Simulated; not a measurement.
CsPbBr3:
Space group Pnma (No. 62); a = 8.3764 Å, b = 11.5024 Å, c = 7.5679 Å, α = 90.00°, β = 90.00°, γ = 90.00°

| atom | site | symmetry | x | y | z |
|---|---|---|---|---|---|
| Pb | 4a | -1 | 0.0000 | 0.0000 | 0.0000 |
| Cs | 4c | .m. | 0.0844 | 0.2500 | 0.4661 |
| Br | 8d | 1 | 0.3086 | 0.0390 | 0.1789 |
| Br | 4c | .m. | 0.0068 | 0.7500 | 0.0745 |

Relaxed at zero pressure with LDA in a plane-wave PAW code.

Problem. The volume is lowered by 6 % and shape and atoms relax at that volume. What pressure results, and how do the axes share the change?

Solution. 1.1 GPa; a 0.7 %, b -0.5 %, c -6.2 %; the energy rises by 7 meV/atom.

Problem. The gap sampled on the k-mesh is 1.71 eV before. And after?

Solution. 1.76 eV.

Problem. Give the new structure.

Solution. 
Space group Pnma (No. 62); a = 8.436 Å, b = 11.446 Å, c = 7.098 Å, α = β = γ = 90.00°

```json
[
 {"atom": "Pb", "site": "4a", "symmetry": "-1", "x": "0.0000", "y": "0.0000", "z": "0.0000"},
 {"atom": "Cs", "site": "4c", "symmetry": ".m.", "x": "0.1015", "y": "0.2500", "z": "0.4486"},
 {"atom": "Br", "site": "8d", "symmetry": "1", "x": "0.3181", "y": "0.0409", "z": "0.1542"},
 {"atom": "Br", "site": "4c", "symmetry": ".m.", "x": "0.0023", "y": "0.7500", "z": "0.0772"}
]
```

The phase is kept; no other phase was compared at this pressure.

The cell was relaxed with LDA under the symmetry of its start. Scalar-relativistic: spin–orbit coupling is off unless named, which matters more the heavier the elements.

Potentials: the later of the program's two PAW sets.
